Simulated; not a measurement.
# Notes on Al$_{2}$Cu

```
Cu Al
1.0
     0.00000    2.91332    2.91332
     2.91332    0.00000    2.91332
     2.91332    2.91332    0.00000
Cu Al
1 2
Direct
  0.00000 0.00000 0.00000
  0.25000 0.25000 0.25000
  0.75000 0.75000 0.75000
```

The numbers come from plane-wave PAW DFT: LDA, no spin polarisation, 420 eV, 10×10×10 Γ-centred k points, fermi-dirac occupations (width 0.0184 eV). Nothing was relaxed.

(1) Metal or insulator?

(2) What is the formation energy?

(3) Which element gives electrons and which takes them?

(4) Is the cell too large or too small?

Origin: a known structure type with other elements, at an estimated volume, so it need not be a known compound.

Answers

(1) It is a metal, with about 0.9 states/eV a cell as the mean within 0.25 eV of the Fermi level, mostly Al p (74 %).

(2) -0.18 eV an atom against the elements' usual phases (free molecules for gases, crystals otherwise, with no correction for O₂ or N₂), so it is bound against them; other compounds may still compete. Relaxing would lower it.

(3) Bader charges in e: Al +1.17, Cu -2.33. In the mean Al gives up most and Cu takes most.

(4) The pressure is -7.6 GPa (compression positive), so with the atoms held at these fractions the cell would first shrink.

Timing: the run behind this (3 atoms in its input) took 28 s of wall time on one thread (processor not recorded). The program was a development build.
